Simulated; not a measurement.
HfN$_{4}$Si$_{2}$:
```xyz
7
Lattice="3.0454 0.0000 0.0000 -1.5227 2.6374 0.0000 0.0000 0.0000 40.0000" Properties=species:S:1:pos:R:3 pbc="T T F"
N      0.0000     1.7582    16.5457
Si     1.5227     0.8791    17.0234
N      1.5227     0.8791    18.7748
Hf     0.0000     0.0000    20.0000
N      0.0000     1.7582    21.2252
Si     0.0000     1.7582    22.9766
N      1.5227     0.8791    23.4543
```
The layer is periodic in x and y and isolated along z.

In-plane strain on the PBE-relaxed layer, atoms relaxed; the unnamed program at the PBE level (PAW). Band edges on the k-mesh, from the upper vacuum level. Strained cells keep their symmetry and size, so buckling under compression is not allowed; words on stability below refer to the unstrained layer.

| strain x / y (%) | ΔE (meV/atom) | tension xx (N/m) | tension yy (N/m) | thickness (Å) | VBM (eV) | CBM (eV) |
|---|---|---|---|---|---|---|
| -4 / -4 | 70.1 | -26.61 | -26.61 | 7.06 | -6.04 | -5.48 |
| -2 / -2 | 16.8 | -12.21 | -12.21 | 6.98 | -6.15 | -5.29 |
| -1 / 0 | 1.6 | -4.58 | -1.17 | 6.93 | -6.22 | -5.19 |
| 0 / 0 | 0.0 | -0.01 | -0.01 | 6.91 | -6.28 | -5.16 |
| 1 / 0 | 1.6 | 4.30 | 1.12 | 6.89 | -6.28 | -5.16 |
| 2 / 2 | 15.3 | 10.20 | 10.20 | 6.84 | -6.41 | -5.11 |
| 4 / 4 | 58.2 | 18.58 | 18.58 | 6.77 | -6.55 | -5.11 |

Space group P-3m1 (MA2Z4 (octahedral core, outer Z over the far inner Z)-type). The layer was typed in or built on a layer type; whether it exists free-standing was not checked. The cell was relaxed with PBE under the symmetry of its start; its stability against distortions is not shown here. No spin polarisation was allowed. Spin–orbit coupling is left out wherever it is not named.

Potentials: the later of the program's two PAW sets.

Edges and masses are those of Kohn–Sham bands, whose gap is no quasiparticle gap.
